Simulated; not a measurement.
LiNbSe2:
Space group P6₃/mmc (No. 194); a = b = 3.474 Å, c = 13.246 Å, α = β = 90.00°, γ = 120.00°

| atom | site | symmetry | x | y | z |
|---|---|---|---|---|---|
| Se | 4f | 3m. | 0.6667 | 0.3333 | 0.1243 |
| Nb | 2b | -6m2 | 0.0000 | 0.0000 | 0.2500 |
| Li | 2a | -3m. | 0.0000 | 0.0000 | 0.0000 |

Relaxed with PBE+D3(BJ).

### Question
Give the optical modes at the zone centre with their infrared activity from DFPT, DFT-PBE+D3(BJ) with PAW potentials.

### Answer
Transverse frequencies, without the LO–TO term; a row sums one degenerate level.

```
ω (cm⁻¹)  degeneracy  IR ((D/Å)²/amu)     activity  symmetry
--------  ----------  ---------------  -----------  --------
53                 2             0.00  IR-inactive       E2g
76                 1             0.00  IR-inactive       B1g
148                2             0.00  IR-inactive       E2u
168                2             0.00  IR-inactive       E1g
209                1             0.00  IR-inactive       B2u
228                1             0.00  IR-inactive       A1g
249                2             8.21           IR       E1u
269                2             0.00  IR-inactive       E2g
279                2             0.00  IR-inactive       E2u
291                2             6.89           IR       E1u
312                1             0.07           IR       A2u
317                1             0.00  IR-inactive       B1g
339                1            32.50           IR       A2u
419                1             0.00  IR-inactive       B2u
```

### Question
How high does the top mode go among those that the LO–TO term moves?

### Answer
298 cm⁻¹ for q along x, 298 cm⁻¹ for q along y, 415 cm⁻¹ for q along z.

Space group P6_3/mmc. A made-up cell: these elements were put on the sites of a structure type; the Crystallography Open Database copy checked does not list it. Its standing as an ambient phase is unchecked. The PBE+D3(BJ) relaxation kept the symmetry of its start; of distortions, only those at the zone centre were tested. The run is not spin-polarised.

Potentials: the later of the program's two PAW sets.
